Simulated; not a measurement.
With plane-wave PAW PBE, Y₂SO₂ in the trigonal phase (P-3m1; Y on 2d, S on 1a, O on 2d) relaxes to a = 3.805 Å, c = 6.620 Å. S has 6 nearest neighbours from 2.89 Å (octahedral); O has 4 nearest neighbours from 2.27 Å (tetrahedral). Against the elements it lies at -3.19 eV/atom, with no fitted shifts.

It is gapped at this level: 3.00 eV (indirect). The valence maximum lies at A and the conduction minimum at K (2 equivalent valleys).

The first step of the workflow began from a Materials Project structure, measured or hypothetical; the Crystallography Open Database copy checked does not list it. Whether it is the stable phase at ambient conditions was not checked. The PBE relaxation kept the symmetry of its start; its stability against distortions is not shown here. The run is not spin-polarised. The references are the lowest solids computed at this level, not always the standard phases (solids in place of the gases). Scalar-relativistic: spin–orbit coupling is off unless named, which matters more the heavier the elements.

Potentials: the later of the program's two PAW sets.
